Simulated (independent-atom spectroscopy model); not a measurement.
# X-ray reflectivity of Ni / ZrO₂ / InSb / SrTiO₃

Simulated: specular X-ray reflectivity by Parratt recursion with Névot-Croce roughness and Henke factors; no beam divergence or background; θ is the grazing angle of incidence, not 2θ. Photon energy 17479.3 eV; layers from the top.

```tsv
layer	density (g/cm³)	thickness (nm)	roughness of its top (nm)
Ni	8.48	5.71	0.67
ZrO₂	5.14	3.58	0.19
InSb	5.57	32.1	0.4
SrTiO₃	5.12	substrate	0.64
```

(θ (°), log₁₀ R): (0.060, -0.01), (0.070, -0.01), (0.080, -0.02), (0.090, -0.02), (0.100, -0.02), (0.110, -0.03), (0.120, -0.03), (0.130, -0.04), (0.140, -0.06), (0.150, -0.19), (0.160, -0.28), (0.170, -0.37), (0.180, -0.44), (0.190, -0.52), (0.200, -0.61), (0.210, -0.68), (0.220, -0.76), (0.230, -0.85), (0.240, -0.95), (0.250, -1.03), (0.260, -1.13), (0.270, -1.23), (0.280, -1.35), (0.290, -1.46), (0.300, -1.58), (0.310, -1.71), (0.320, -1.86), (0.330, -2.01), (0.340, -2.17), (0.350, -2.35), (0.360, -2.57), (0.370, -2.81), (0.380, -3.06), (0.390, -3.31), (0.400, -3.55), (0.410, -3.63), (0.420, -3.50), (0.430, -3.35), (0.440, -3.23), (0.450, -3.15)

The reflectivity stays below one half from 0.17° on. Away from its ends the grid shows 1 minimum deeper than 0.02 in log₁₀ R, and log₁₀ R is -3.1 at 0.45°.
